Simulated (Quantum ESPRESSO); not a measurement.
## Electric field gradients in YScO3 (changed cell)

```
ScYO3
1.0
    3.62650     0.00000     0.00000
   -1.81325     3.14064     0.00000
    0.00000     0.00000    12.19536
Y Sc O
2 2 6
Direct
  0.00000   0.00000   0.50000
  0.00000   0.00000   0.00000
  0.66667   0.33333   0.75000
  0.33333   0.66667   0.25000
  0.66667   0.33333   0.58127
  0.33333   0.66667   0.41873
  0.33333   0.66667   0.08127
  0.66667   0.33333   0.91873
  0.00000   0.00000   0.75000
  0.00000   0.00000   0.25000
```
The cell was made here from a computed Materials Project entry: strained by -2 % along the unique axis and by +1 % across it, atoms relaxed (PBE without dispersion, pw.x of a modified build of Quantum ESPRESSO, symmetry kept). The parent is YScO3 in P6₃/mmc; whether this form has been observed was not checked. Stability against distortions was not tested. The run has no spin polarisation.

Convention: |Vzz| is the largest principal value, η_Q = (Vxx − Vyy)/Vzz, |C_Q| = |eQVzz/h|. Cores are frozen. Against all-electron runs on small test molecules, this scheme's |Vzz| missed by −11 % on Sc, −2 to +6 % on O. Y had no test against all-electron runs. The structure is static (0 K, no zero-point motion).

Quadrupole moments taken as inputs (sizes, barn, from the tables of PySCF and pymatgen): ⁴⁵Sc 0.22, ¹⁷O 0.0256.

### Question
What do the calculations give at each independent site (field gradients by the PAW reconstruction of the field gradient on a scalar-relativistic PBE ground state (Quantum ESPRESSO, JTH datasets), 22.5 Ha, k-mesh 7×7×2 through Γ)?

### Answer
```
site                   site symmetry  Vzz (10²¹ V/m²)   η_Q  ∣C_Q∣ (MHz)
---------------------  -------------  ---------------  ----  -----------
Y (atoms 1, 2)                   -3m            11.99  0.00            –
Sc (atoms 3, 4)                 -6m2            -7.00  0.00  37.2 (⁴⁵Sc)
O1 (atoms 5, 6, 7, 8)             3m            -0.93  0.00   0.57 (¹⁷O)
O2 (atoms 9, 10)                -6m2            -2.47  0.00   1.53 (¹⁷O)
```
